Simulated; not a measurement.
## A decomposition energy, worked out: NaHfO

Level of theory: DFT PBE, scalar-relativistic, plane waves, PAW. Settings: cutoff 420 eV, Γ-centred meshes spaced at most about 0.3 Å⁻¹, and about 0.25 Å⁻¹ or finer for metals (2π included), Gaussian smearing. No spin polarisation.

Formation energies are uncorrected and refer to the elements' standard structures at the same level (O₂ as a molecule).

All energies are static (0 K, no zero-point motion). Spin–orbit coupling, which can matter for Hf, is left out. In NaHfO P-6m2 an odd number of electrons in the primitive cell allows no gap without spin; a larger cell or a magnetic state could open one. A magnetic state wasn't ruled out in cells without spin, among them NaHfO P-6m2.

A trial structure of NaHfO (reached from: BaCuGe type (P-6m2); relaxed: space group P-6m2 (No. 187), a = 3.538 Å, c = 6.219 Å) has a formation energy of -1.239 eV/atom. At its composition the lowest mixture among the elements and 6 reference phases computed alike (others may be missing) consists of these:

| phase | source | ΔE_f (eV/atom) |
| --- | --- | --- |
| Na (solid) | element | -0.001 |
| Hf (solid) | element | -0.001 |
| HfO2 (P2_1/c) | COD | -3.461 |

The lowest database cells of Na (-0.001) and Hf (-0.001) lie slightly below the reference, hence the non-zero entries.

Problem. Write the balanced decomposition and find its energy per atom, per formula unit and per mole of formula units.

Solution. Balancing Na, Hf and O gives 2 NaHfO → 2 Na + Hf + HfO2. The left side holds 6 atoms, and the products take 2/6 (Na), 1/6 (Hf) and 3/6 (HfO2) of them. The mixture therefore lies at 2/6 × (-0.001) + 1/6 × (-0.001) + 3/6 × (-3.461) = -1.731 eV/atom. The reaction energy is -1.731 − (-1.239) = -0.492 eV/atom. Times 3 atoms that is -1.476 eV per NaHfO, and times 96.485 it is -142 kJ per mole of NaHfO. Decomposition is downhill, so the trial structure is unstable against this mixture.
